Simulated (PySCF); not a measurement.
A molecule has these computed properties:

| Property | Value |
|---|---|
| highest occupied level (PBE/def2-TZVP, PySCF; gas phase, geometry B3LYP-D3(BJ)/def2-SVP) | -7.27 eV |
| highest occupied level (M06-2X/def2-TZVP, PySCF; gas phase, geometry PBE0-D3(BJ)/def2-SVP) | -10.87 eV |
| orbital gap (CAM-B3LYP/def2-TZVP, PySCF; gas phase, geometry B3LYP-D3(BJ)/def2-SVP) | 10.97 eV |
| highest occupied level (CAM-B3LYP/def2-TZVP, PySCF; gas phase, geometry B3LYP-D3(BJ)/def2-SVP) | -10.57 eV |
| orbital gap (M06-2X/def2-TZVP, PySCF; gas phase, geometry PBE0-D3(BJ)/def2-SVP) | 11.07 eV |
| orbital gap (PBE/def2-TZVP, PySCF; gas phase, geometry B3LYP-D3(BJ)/def2-SVP) | 5.97 eV |

Which substance is it?
A) CH6AlNO2 (SMILES C[O][Al]([NH2])[OH])
B) C4H6O2Si (SMILES Oc1cc([SiH3])co1)
C) H4Al2F2O4, the fluorine-bridged dimer Al2(mu-F)2(OH)4 (SMILES of its two halves [OH][Al]([OH])[F].[OH][Al]([OH])[F])
D) C6H7F (SMILES C=C1C=C(F)CC1)

C, H4Al2F2O4 (SMILES [OH][Al]([OH])[F].[OH][Al]([OH])[F]). The others differ: C4H6O2Si (SMILES Oc1cc([SiH3])co1) has orbital gap 4.12 eV (PBE/def2-TZVP, PySCF; gas phase, geometry r2SCAN-D4/def2-SVP) and highest occupied level -5.08 eV (PBE/def2-TZVP, PySCF; gas phase, geometry r2SCAN-D4/def2-SVP); CH6AlNO2 (SMILES C[O][Al]([NH2])[OH]) has highest occupied level -5.82 eV (PBE/def2-TZVP, PySCF; gas phase, geometry r2SCAN-D4/def2-SVP) and orbital gap 4.88 eV (PBE/def2-TZVP, PySCF; gas phase, geometry r2SCAN-D4/def2-SVP); C6H7F (SMILES C=C1C=C(F)CC1) has orbital gap 3.87 eV (PBE/def2-TZVP, PySCF; gas phase, geometry PBE0-D3(BJ)/def2-SVP) and highest occupied level -5.20 eV (PBE/def2-TZVP, PySCF; gas phase, geometry PBE0-D3(BJ)/def2-SVP).
